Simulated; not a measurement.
ZrRh (CsCl type, Pm-3m), a = 3.229 Å, b = 3.229 Å, c = 3.229 Å, α = 90.00°, β = 90.00°, γ = 90.00°.

Relaxed with DFT-LDA with PAW potentials. Indices refer to the conventional cell of Pm-3m, a = b = c = 3.2291 Å, α = β = γ = 90.00°.

Question: Simulate the powder diffraction pattern (neutron, λ = 1.5401 Å; lines above 1 %) up to 2θ = 90°.

Answer: Simulated powder pattern, neutron, λ = 1.5401 Å (kinematic, ideal powder, no thermal factors, coherent scattering alone; the 30 strongest lines at most, above 1 %, up to 2θ = 90°):

```csv
2θ (°),d (Å),I/Imax (%),hkl
39.42,2.283,100,(110)
56.97,1.615,27,(200)
71.48,1.318,77,(211)
84.83,1.142,32,(220)
```

The workflow started from an entry of the Crystallography Open Database (COD), which files this formula under 2 space groups. Its standing as an ambient phase is unchecked. The LDA relaxation kept the symmetry of its start; of distortions, only those at the zone centre were tested. No spin polarisation was allowed.

Potentials: the later of the program's two PAW sets.
